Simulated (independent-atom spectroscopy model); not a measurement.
**NiB₂W₂: photoelectron survey**

Material: NiB₂W₂, density 14.51 g/cm³ (from a DFT-relaxed cell). Simulated without chemical shifts from Dirac-Slater cross sections, dipole angular factors and TPP-2M paths; analyser transmission is flat. The TPP-2M gap parameter is set to 0, which shortens the paths if the solid is an insulator. Listed are full shells bound by more than 14 eV, with kinetic energy above 150 eV and area above 1 % of the strongest (a doublet is listed only if both partners pass the cuts on binding and kinetic energy, and then whole if its stronger partner passes 1 %); Auger lines and the 2s levels of N, O and F are left out, and shallow levels are bands in real solids.

Conditions: photon energy 1486.7 eV, 54.7° between source and analyser.

```
binding energy (eV)  assignment  relative intensity
               31.4     W 4f7/2                63.2
               33.6     W 4f5/2                49.7
               36.8     W 5p3/2                 9.4
               45.3     W 5p1/2                 4.2
               66.2    Ni 3p3/2                 8.3
               68.0    Ni 3p1/2                 4.3
               75.6        W 5s                 4.3
              110.8       Ni 3s                 5.0
              188.0        B 1s                 5.2
              243.5     W 4d5/2               100.0
              255.9     W 4d3/2                68.6
              423.6     W 4p3/2                48.2
              490.4     W 4p1/2                18.6
              594.1        W 4s                15.0
              852.7    Ni 2p3/2                45.3
              870.0    Ni 2p1/2                23.0
             1008.6       Ni 2s                13.8
```

Task: How do the shares of the listed intensity compare with the atomic fractions?

Result: W: 78.4 % of the intensity, 40.0 % of the atoms; Ni: 20.5 % of the intensity, 20.0 % of the atoms; B: 1.1 % of the intensity, 40.0 % of the atoms. Subshell cross sections and mean free paths differ from peak to peak.
